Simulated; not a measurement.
A geometry of Pt away from equilibrium: step 10 of the relaxation of a generated cell, Pt placed in the AFLOW prototype A_hP4_194_f (as in C). Method: PBEsol (plane waves to 420 eV, PAW, scalar-relativistic). Γ-centred k-mesh 11×11×6 on the run's cell (coarser than for final values), Fermi–Dirac smearing 0.05 eV.

```xyz
4
Lattice="3.9037 0.0000 0.0000 -1.9519 3.3807 0.0000 0.0000 0.0000 6.7555" Properties=species:S:1:pos:R:3:forces:R:3 pbc="T T T" free_energy=-49530.322 pressure_GPa=3.9
Pt     0.0000     2.2538     0.4844    0.0000    0.0000   -0.0019
Pt     1.9519     1.1269     3.8621    0.0000    0.0000   -0.0019
Pt     1.9519     1.1269     6.2711    0.0000    0.0000    0.0019
Pt     0.0000     2.2538     2.8934    0.0000    0.0000    0.0019
```

Positions in Å, forces in eV/Å, free energy of the cell in eV (comparable only within this code, potentials and settings). Largest force: all forces are below 0.005 eV/Å; the geometry lies 1.15 eV/atom above the end of its relaxation.

No spin polarisation in the result.

The run could not lose the symmetry of its start, so the end can be a saddle point.

The end of the path is a generated cell of Pt: the first start was made by placing the elements on the sites of a structure type, and the end was not matched to a known phase here, so it may be hypothetical. Known forms of Pt include space group No. 225.
